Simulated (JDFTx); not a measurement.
System: NbB2(1 0 -1 1) (P6/mmm bulk; lattice of mp-450, not re-optimised at this level), 1x1 cell of 10 atoms in 10 planes (B/Nb outermost, slab composition Nb4B6), area 13.36 Å² a face, 6.0 Å between the outermost planes in a cell 22.3 Å high; k mesh 8×8×1, Fermi width 0.01 Ha, no spin polarisation. Whether this polymorph is the ambient one wasn't checked. Neither spin polarisation nor a larger cell was tried.

Profiles through the double layer of this slab, charged, in CANDLE, water, 1 M NaF; PBE, GBRV ultrasoft potentials, plane waves to 20/100 Ha, JDFTx (a modified build). z is the height above the outermost atoms, φ the plane-averaged electrostatic potential energy of an electron (zero in the bulk liquid), ρ_b the bound charge of solvent and ions, s the cavity shape function (0 in the solid, 1 in the liquid).

| z (Å) | n (e/Å³) | s | φ (eV) | ρ_b (10⁻³ e/Å³) |
|---|---|---|---|---|
| 0.95 | 0.1229 | 0.00 | -1.746 | -0.06 |
| 1.41 | 0.0285 | 0.00 | -1.313 | -3.95 |
| 1.88 | 0.0074 | 0.01 | -0.326 | -14.66 |
| 2.34 | 0.0019 | 0.16 | -0.113 | -2.67 |
| 2.81 | 0.0005 | 0.44 | -0.077 | 0.01 |
| 3.27 | 0.0001 | 0.74 | -0.061 | -0.01 |
| 3.73 | 0.0000 | 0.95 | -0.051 | -0.02 |
| 4.20 | 0.0000 | 1.00 | -0.044 | -0.01 |
| 4.66 | 0.0000 | 1.00 | -0.037 | -0.02 |
| 5.13 | 0.0000 | 1.00 | -0.032 | -0.02 |
| 5.59 | 0.0000 | 1.00 | -0.028 | -0.02 |
| 6.06 | 0.0000 | 1.00 | -0.024 | -0.01 |
| 6.52 | 0.0000 | 1.00 | -0.020 | -0.01 |
| 6.99 | 0.0000 | 1.00 | -0.017 | -0.01 |
| 7.45 | 0.0000 | 1.00 | -0.015 | -0.01 |
| 7.92 | 0.0000 | 1.00 | -0.013 | -0.01 |

**Question.** Is the electrode positively or negatively charged, and roughly by how much?

**Answer.** Positively: σ = 16.0 μC/cm² per face. The liquid's bound charge is of the opposite sign overall, and far from the surface φ decays with the screening length (3.0 Å).
